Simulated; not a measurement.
Input file for the program:

Input:
```yaml
crystal:
  lattice:
    - [3.8252148989, 0.0, 0.0]
    - [-1.9126074495, 3.3127332774, 0.0]
    - [0.0, 0.0, 6.3235379737]
  atoms:
    - { symbol: Si, position: [0.3333333333, 0.6666666667, 0.0629817268] }
    - { symbol: Si, position: [0.6666666667, 0.3333333333, 0.9370182732] }
    - { symbol: Si, position: [0.6666666667, 0.3333333333, 0.5629817268] }
    - { symbol: Si, position: [0.3333333333, 0.6666666667, 0.4370182732] }
kpoints:
  mp_grid: { grid: [8, 8, 5] }
  band_path:
    path:
      - [[0.0, 0.0, 0.0], [0.5, 0.0, 0.0], [0.3333333333, 0.3333333333, 0.0], [0.0, 0.0, 0.0], [0.0, 0.0, 0.5], [0.5, 0.0, 0.5], [0.3333333333, 0.3333333333, 0.5], [0.0, 0.0, 0.5]]  # Γ-M-K-Γ-A-L-H-A
      - [[0.5, 0.0, 0.5], [0.5, 0.0, 0.0]]  # L-M
      - [[0.3333333333, 0.3333333333, 0.5], [0.3333333333, 0.3333333333, 0.0]]  # H-K
      - [VBM, CBM]
    npoints: 12
basis: { xc_grid: 2 }
hamiltonian:
  xc: pbesol
  pseudopotentials: { paw: { folder: ./paw }, kind: paw }
scf:
  n_extra_bands: 8
  convergence: { dr2_threshold: 0.0000000001 }
  occupations: { method: fixed }
checkpoint: { write: static.run }
output:
  forces: true
  stress: true
  eigenvalues: true
  cutoff_correction: 700 eV
  dos:
    e_range: [-15.0, 12.0]
    de: 0.05
    nscf_kmesh: { grid: [13, 13, 7] }
    projected: { site_lists: { cell: [Si] } }
```

Output (shortened):

```
Pseudopotential: Si, paw, valence charge 4
Functional definition: PBEsol
Crystal: 4 atoms, lattice volume = 80.131 Å³
Basis set: ecut = 420 eV, 1581 PW (Γ), exchange–correlation on 54×54×90 points (8 copies of the dense FFT grid, shifted against one another)
Bands: 16, of which v1, the nominal top of the filled ones, is band 8 counted from 1 (7 counted from 0)
Symmetry: 24 space group operations
Space group: P63/mmc (ITA 194), of the structure as read, at distance tolerance 4.3e-5 Å
k-points: 30 of 320
SCF iter   1: F=—  HF=-2486.373741 eV  |F-HF|=—  |Δ(HF+E_count)|=         —  Δρ=4.58e-2  dr2=1.51e0  ethr=3.10e-3  ⟨swp⟩=5.0  Hψ=2613  notcnv=0  defer=164
preconditioner: auto → none
SCF iter   2: F=—  HF=-2485.991255 eV  |F-HF|=—  |Δ(HF+E_count)|=   3.82e-1  Δρ=1.95e-2  dr2=2.35e-1  ethr=3.10e-3  ⟨swp⟩=3.0  Hψ=986  notcnv=0  defer=174
SCF iter   3: F=—  HF=-2485.933738 eV  |F-HF|=—  |Δ(HF+E_count)|=   5.75e-2  Δρ=1.59e-3  dr2=1.30e-3  ethr=1.47e-3  ⟨swp⟩=2.5  Hψ=578  notcnv=0  defer=175
SCF iter   4: F=—  HF=-2485.934012 eV  |F-HF|=—  |Δ(HF+E_count)|=   2.74e-4  Δρ=1.68e-4  dr2=1.32e-5  ethr=8.10e-6  ⟨swp⟩=2.4  Hψ=664  notcnv=0  defer=177
SCF iter   5: F=—  HF=-2485.934003 eV  |F-HF|=—  |Δ(HF+E_count)|=   8.83e-6  Δρ=1.99e-5  dr2=2.91e-7  ethr=8.25e-8  ⟨swp⟩=2.5  Hψ=650  notcnv=0  defer=130
SCF iter   6: F=—  HF=-2485.934001 eV  |F-HF|=—  |Δ(HF+E_count)|=   1.43e-6  Δρ=3.76e-6  dr2=1.32e-8  ethr=1.82e-9  ⟨swp⟩=2.7  Hψ=752  notcnv=0  defer=82
SCF iter   7: F=-2485.934001 eV  HF=-2485.934001 eV  |F-HF|=1.45e-10  |Δ(HF+E_count)|=   3.43e-9  Δρ=3.42e-7  dr2=6.56e-11  ethr=1.00e-12  ⟨swp⟩=12.1  Hψ=3996  notcnv=0
SCF 1 converged in 7 iterations: F = -2485.934001 eV  dr2 = 6.56e-11
NSCF: frozen V_eff on 28 k-points
NSCF: frozen V_eff on 28 k-points
NSCF: frozen V_eff on 28 k-points
NSCF: frozen V_eff on 28 k-points
NSCF: frozen V_eff on 9 k-points
NSCF: frozen V_eff on 8 k-points
NSCF: frozen V_eff on 8 k-points
NSCF: frozen V_eff on 8 k-points
NSCF: frozen V_eff on 5 k-points
NSCF: frozen V_eff on 124 k-points
NSCF: frozen V_eff on 84 k-points
SCF converged after 7 iterations
Free energy (F): -2485.934001 eV
Harris-Foulkes:  -2485.934001 eV  (|F-HF|=1.45e-10)
Internal energy: -2485.934001 eV  (E = F + TS)
E sigma→0 (E₀):  -2485.934001 eV
Estimated correction to a cutoff of 700 eV: -0.001495 eV
Fermi energy:    6.425610 eV
--- Per-component energies (eV) ---
  E_band       = 17.294726
  E_kinetic    = 162.046802
  E_local      = -98.773685  (includes V_loc(G=0)·N_el)
  E_nonlocal   = 91.649913
  E_hartree    = 29.871016
  E_xc         = -223.456366
  E_vxc        = -190.951233  (∫ρ·V_xc dr)
  E_paw        = -1991.039139  (= ΣΔE_a)
  E_vpaw       = -6.419224  (= ΣTr[D̂ρ^β])
  E_aug_tail   = 0.000150  (compensation charges beyond the density's cutoff)
  E_ewald      = -456.358936
  E_core_change = 0.126243  (= ΣΔE_core)
  E_smearing   =  0.000000  (= −TS)
  E_closure    = 0.000000  (closes the sum)
  Σ components = -2485.934001   (vs F -2485.934001, Δ=0.00e0)
  [band-id]    e_kinetic+e_local+e_nonlocal+2·e_hartree+e_vxc+e_vpaw+e_augmentation_tail = 17.294756   (vs E_band 17.294726, Δ=3.09e-5)
--- Forces (eV/Å), atoms counted from 1 ---
  atom   1  Si     0.00000000     0.00000000    -0.00028390
  atom   2  Si     0.00000000     0.00000000     0.00028390
  atom   3  Si     0.00000000     0.00000000    -0.00028390
  atom   4  Si     0.00000000     0.00000000     0.00028390
  max |Σ_I F_I| component: 1.39e-17 eV/Å
--- Stress (GPa, compression-positive) ---
       -0.001535       0.000000       0.000000
        0.000000      -0.001535       0.000000
        0.000000       0.000000       0.000925
  P = ⅓ Tr σ = -0.0007 GPa (-0.007 kbar)
--- Band table (eV; the first three rows and the last of 30) ---
  k-point 0: bands = ["-5.8339", "-3.5246", "-0.8612", "4.8908", "4.8908", "6.0700", "6.4256", "6.4256", "7.3914", "8.3746", "8.3746", "8.7205", "9.9360", "10.5575", "10.5575", "12.2914"]
  k-point 1: bands = ["-5.7039", "-3.9702", "-0.1711", "4.9160", "4.9916", "4.9916", "6.1900", "6.1900", "7.5224", "8.5853", "8.5853", "9.0078", "10.2664", "10.2664", "10.4783", "12.6801"]
  k-point 2: bands = ["-5.3204", "-4.7099", "1.2917", "3.0635", "5.2824", "5.2824", "5.7199", "5.7199", "7.9034", "8.4796", "9.0627", "9.0627", "9.6648", "9.6648", "12.2634", "13.7299"]
  k-point 29: bands = ["-2.6748", "-2.3421", "-1.0640", "-0.7175", "1.8168", "2.3518", "3.9953", "4.3728", "7.9095", "8.3624", "9.3006", "10.5452", "11.2538", "11.2960", "13.4335", "13.4669"]
```

Cost: very roughly 6 core-seconds on shared cores.

Space group P6_3/mmc. The workflow started from a Materials Project entry (that database holds measured and hypothetical structures alike); the Crystallography Open Database copy checked does not list it. It is not the phase usual at ambient conditions (space group No. 227). The cell was relaxed with PBEsol under the symmetry of its start; whether a distortion lowers the energy is not shown.

Potentials: the earlier of the program's two PAW sets. The files were generated under PBE; for other functionals the program regenerates the frozen cores, and for LDA and PBEsol the local potential too.

The program is a plane-wave DFT code.
